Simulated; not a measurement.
Crystals of one space group, with the same sites and like axis ratios (P6/mmm), relaxed and computed with an electronic-structure code at the PBE level (PAW).

```
crystal  a (Å)  V (Å³/atom)  ΔH_f (eV/atom)  B₀ by P(V) fit (GPa)
-------  -----  -----------  --------------  --------------------
TiGe     5.502        19.05           -0.29                   102
GeMo       ___          ___             ___                   ___
GeRh     5.417        16.93           -0.37                   155
TaGe     5.615        20.02           -0.04                   140
```

### Question
Some entries are withheld; supply them.

### Answer

- GeMo, a (Å): 5.411
- GeMo, V (Å³/atom): 18.32
- GeMo, ΔH_f (eV/atom): 0.05
- GeMo, B₀ by P(V) fit (GPa): 156

Constructed cells (a structure type filled with these elements, in neither database checked): TiGe, P6/mmm (Ti on 3f, Ge on 1a, Ge on 2d); GeMo, P6/mmm (Mo on 3f, Ge on 1a, Ge on 2d); GeRh, P6/mmm (Rh on 3f, Ge on 1a, Ge on 2d); TaGe, P6/mmm (Ta on 3f, Ge on 1a, Ge on 2d). All cells were relaxed under the symmetry of their starts (and spin orders); stability against distortions was not tested throughout. Rows with no word on spin ran without spin polarisation. Scalar-relativistic: spin–orbit coupling is off unless named, which matters more the heavier the elements.

Potentials: the later of the program's two PAW sets.

Formation energies count from the lowest solids of the elements computed at the same level, not from gases.
